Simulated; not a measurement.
CsPbCl₃ in space group R32 (No. 155; Cs on 3b, Pb on 3a, Cl on 9e) at seven volumes, LDA (plane waves, PAW), shape and atoms free to relax at each. The start is a cubic perovskite with Cl slightly off its ideal sites; only at the smallest volume did the atoms move, to a stronger distortion. At the other volumes the forces were already within the tolerance. One row is withheld.

```tsv
V (Å³/atom)	P (GPa)
30.542	3.37
31.549	2.11
32.556	0.96
33.563	0.00
34.570	-0.81
35.577	?
36.583	-2.07
```

### Question
Fit the shown pressures and predict the withheld one.

### Answer
P = (3/2)B₀(x^(7/2) − x^(5/2))[1 + (3/4)(B′ − 4)(x − 1)] with x = (V₀/V)^(2/3). Least squares on the six rows gives V₀ = 33.577 Å³/atom, B₀ = 29.1 GPa, B′ = 4.31. At V = 35.577, x = 0.9622 and P = -1.49 GPa. The run itself gave -1.50 GPa. The row at the smallest volume belongs to a more distorted structure than the rest, so B′ mixes the two and isn't that of one structure.

The first step of the workflow began from a Materials Project structure, measured or hypothetical; the Crystallography Open Database copy checked does not list it. COD files the formula under space group No. 221, the cubic perovskite, of which this cell is a slightly distorted version. Whether it is the stable phase at ambient conditions was not checked. The LDA relaxation kept the symmetry of its start; of distortions, only those at the zone centre were tested, and some modes there are weakly imaginary. Spin–orbit coupling is left out wherever it is not named.

Potentials: the later of the program's two PAW sets.
